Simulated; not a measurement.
In the unnamed program at the PBEsol level (PAW), Sc2C in the trigonal phase (R-3m; Sc on 6c, C on 3a) relaxes to a = 3.299 Å, c = 16.473 Å. C has 6 nearest neighbours from 2.26 Å (octahedral). Against the elements it lies at -0.49 eV/atom, with no fitted shifts.

Electronic character: metallic (no gap).

An equation-of-state fit gives a bulk modulus of 78.7 GPa. The highest mode at Γ lies at 475 cm^-1.

The start of the workflow was typed in or built on a structure type; neither database checked (COD, Materials Project) lists it. Whether it is the stable phase at ambient conditions was not checked. Symmetry was held in the PBEsol relaxation; its stability against distortions is not shown here. No spin polarisation was allowed. As this level gives no gap, phonon frequencies hold no LO–TO term and depend on the k-mesh and smearing (Fermi–Dirac, 0.1 eV here). The references are the lowest solids computed at this level, not always the standard phases.

Potentials: the earlier of the program's two PAW sets. The files were generated under PBE; for other functionals the program regenerates the frozen cores, and for LDA and PBEsol the local potential too.
